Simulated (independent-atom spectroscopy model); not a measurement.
# X-ray reflectivity of Si₃N₄ / Pt / HfO₂ / SiO₂

Calculated: specular X-ray reflectivity by Parratt recursion with Névot-Croce roughness and Henke factors; no beam divergence or background; θ is the grazing angle of incidence, not 2θ. Photon energy 6930.3 eV; layers from the top.

```tsv
layer	density (g/cm³)	thickness (nm)	roughness of its top (nm)
Si₃N₄	3.03	2.69	0.62
Pt	19.39	9.55	0.33
HfO₂	8.69	7.33	0.42
SiO₂	2.2	substrate	0.16
```

```
θ (°)  log₁₀ R
  0.1    -0.01
 0.15    -0.02
  0.2    -0.02
 0.25    -0.03
  0.3    -0.04
 0.35    -0.05
  0.4    -0.07
 0.45    -0.09
  0.5    -0.12
 0.55    -0.18
  0.6    -0.27
 0.65    -0.41
  0.7    -0.62
 0.75    -0.99
  0.8    -1.73
 0.85    -2.26
  0.9    -1.72
 0.95    -1.60
    1    -1.72
 1.05    -1.96
  1.1    -2.20
 1.15    -2.35
  1.2    -2.51
 1.25    -2.87
  1.3    -3.57
 1.35    -3.02
  1.4    -2.54
 1.45    -2.36
  1.5    -2.38
 1.55    -2.56
  1.6    -2.94
 1.65    -3.46
  1.7    -3.48
 1.75    -3.29
  1.8    -3.31
 1.85    -3.45
  1.9    -3.42
 1.95    -3.20
    2    -3.06
 2.05    -3.08
  2.1    -3.28
 2.15    -3.74
  2.2    -4.89
 2.25    -4.26
  2.3    -3.77
 2.35    -3.66
  2.4    -3.77
 2.45    -4.01
  2.5    -4.16
 2.55    -4.03
```

The reflectivity stays below one half from 0.65° on. Away from its ends the grid shows 6 minima deeper than 0.02 in log₁₀ R, and log₁₀ R is -4.0 at 2.55°.
